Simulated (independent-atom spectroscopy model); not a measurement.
# Electron backscattering and penetration of NClO

Material: NClO, density 1.899 g/cm³ (from a DFT-relaxed cell). Simulated by single-scattering Monte Carlo in a thick homogeneous target (6000 tracks per energy, so values carry statistical noise): Dirac partial-wave elastic cross sections of free atoms and continuous slowing down by the Joy-Luo formula, without straggling or secondary electrons. Tracks are followed down to 3 % of the beam energy or 100 eV, whichever is larger.

Beam tilt 0° from the normal.

| beam (keV) | backscatter coefficient | mean exit energy / beam energy | depth holding 99 % of tracks (nm) | median deposition depth (nm) | radius holding 90 % of exits (nm) |
| --- | --- | --- | --- | --- | --- |
| 2 | 0.16 | 0.62 | 99 | 36 | 54 |
| 25 | 0.13 | 0.59 | 6700 | 2600 | 4200 |
| 30 | 0.13 | 0.59 | 9200 | 3600 | 5800 |

Run: 1.1 s of CPU time on 1 thread of Intel(R) Xeon(R) Processor @ 2.60GHz (shared host), peak memory 0.87 GiB.
